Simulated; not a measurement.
Relaxed-ion elastic tensor of ZnPd (L1₀ or tetragonal B2, space group No. 123) in GPa (Voigt order), PBE (plane waves, PAW); density 9.88 g/cm³, 14.43 Å³ per atom.

```csv
,1,2,3,4,5,6
1,223,83.0,122,0.0,0.0,0.0
2,83.0,223,122,0.0,0.0,0.0
3,122,122,166,0.0,0.0,0.0
4,0.0,0.0,0.0,75.7,0.0,0.0
5,0.0,0.0,0.0,0.0,75.7,0.0
6,0.0,0.0,0.0,0.0,0.0,47.0
```

### Question
Is the crystal mechanically stable?

### Answer
Yes: the smallest eigenvalue of C is 47.0 GPa.

### Question
Work out the Voigt, Reuss and Hill averages.

### Answer
K_V = 141, K_R = 140, K_H = 140; G_V = 58.6, G_R = 48.8, G_H = 53.7 GPa.

### Question
Give Young's modulus, Poisson's ratio, Pugh's ratio and the universal anisotropy index.

### Answer
E = 9KG/(3K + G) = 143 GPa; ν = 0.33; K/G = 2.62 (ductile by the Pugh limit of 1.75); A_U = 5G_V/G_R + K_V/K_R − 6 = 1.01.

### Question
Estimate the sound speeds and the Debye temperature.

### Answer
v_l = √((K + 4G/3)/ρ) = 4630 m/s, v_t = √(G/ρ) = 2330 m/s, mean 2610 m/s; Θ = (h/k)(3n/4πV)^(1/3) v_m = 320 K.

### Question
Solve the Christoffel equation for the three sound speeds along x, y, z.

### Answer
Eigenvalues of C_ijkl n_j n_l equal ρv². In km/s, slowest first: x 2.18, 2.77, 4.74; y 2.18, 2.77, 4.74; z 2.77, 2.77, 4.10.

### Question
How much does each axis shrink under pressure?

### Answer
Linear compressibilities β_i = Σ_j S_ij (j = 1 to 3): x 2.1, y 2.1, z 2.9 per TPa.

Space group P4/mmm (L1₀ or tetragonal B2). The workflow started from a Materials Project entry (that database holds measured and hypothetical structures alike); the Crystallography Open Database files this formula in space group No. 123, but the cells were not matched. Whether it is the stable phase at ambient conditions was not checked. The cell was relaxed with PBE under the symmetry of its start; of distortions, only those at the zone centre were tested. The run is not spin-polarised. As this level gives no gap, shear constants depend on the k-mesh and smearing (Fermi–Dirac, 0.1 eV here).

Potentials: the later of the program's two PAW sets.
